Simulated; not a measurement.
La₃In (Cu3Au type), relaxed and computed with several functionals (plane waves, PAW).

| functional | a (Å) | ΔH_f (eV/atom) |
|---|---|---|
| r²SCAN | 5.076 | -0.38 |
| PBEsol | 4.967 | -0.32 |
| LDA | 4.903 | -0.34 |

Standing as an ambient phase not checked: La3In, Cu3Au type. All cells were relaxed under the symmetry of their starts (and spin orders); stability against distortions was not tested throughout. Spin–orbit coupling is left out wherever it is not named.

Potentials: the later of the program's two PAW sets.

The program is a plane-wave DFT code.

Formation energies count from the lowest solids of the elements computed at the same level, not from gases.
